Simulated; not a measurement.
NaCl:
```xyz
2
Lattice="0.0000 2.8261 2.8261 2.8261 0.0000 2.8261 2.8261 2.8261 0.0000" Properties=species:S:1:pos:R:3 pbc="T T T"
Cl     0.0000     0.0000     0.0000
Na     2.8261     2.8261     2.8261
```

Relaxed with HSE06. Special points in fractions of this cell's reciprocal vectors: Γ (0.000, 0.000, 0.000); X (0.500, 0.000, 0.500); U (0.625, 0.250, 0.625); K (0.375, 0.375, 0.750); L (0.500, 0.500, 0.500); W (0.500, 0.250, 0.750).

### Question
List the band energies nearest the valence-band maximum at these points for HSE06 in a plane-wave PAW code.

### Answer
In eV from the valence-band maximum; about four levels below and three above (degenerate sets whole), none deeper than 8.9 eV; points with the same levels are listed once.

```
k              below                   above
-  -----------------  ----------------------
Γ     0.00 0.00 0.00  6.45 12.54 12.54 12.54
X  -1.76 -0.64 -0.64         8.97 9.39 12.84
U  -1.49 -1.17 -0.53        9.64 10.45 12.02
L  -2.02 -0.28 -0.28  8.61 12.20 12.43 12.43
W  -1.25 -1.25 -0.79       10.31 11.10 11.10
```

Space group Fm-3m (rock salt). The HSE06 relaxation kept the symmetry of its start. The hybrid was solved on a coarse mesh, the path and, where they were found, the r²SCAN edge points; its band edges are the extreme levels among these.

Potentials: the later of the program's two PAW sets.
